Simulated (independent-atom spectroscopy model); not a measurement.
# Eu₂Pt₂O₇: ion backscattering

Material: Eu₂Pt₂O₇, density 9.671 g/cm³ (from a DFT-relaxed cell). Calculated for a thin film: kinematic factor at the mean atomic weight, Rutherford cross section in the laboratory frame with L'Ecuyer screening, area = atoms × cross section. Energy loss, isotope splitting and nuclear resonances are left out, resolution is ideal, and atoms about as light as the ion give no peak.

Conditions: 3 MeV ⁷Li ions, scattering angle 170°.

```tsv
energy (keV)	assignment	relative intensity	kinematic factor	cross section (b/sr)
463	O	2.5	0.1544	0.0552
2497	Eu	65.4	0.8324	5.13
2601	Pt	100.0	0.8669	7.85
```
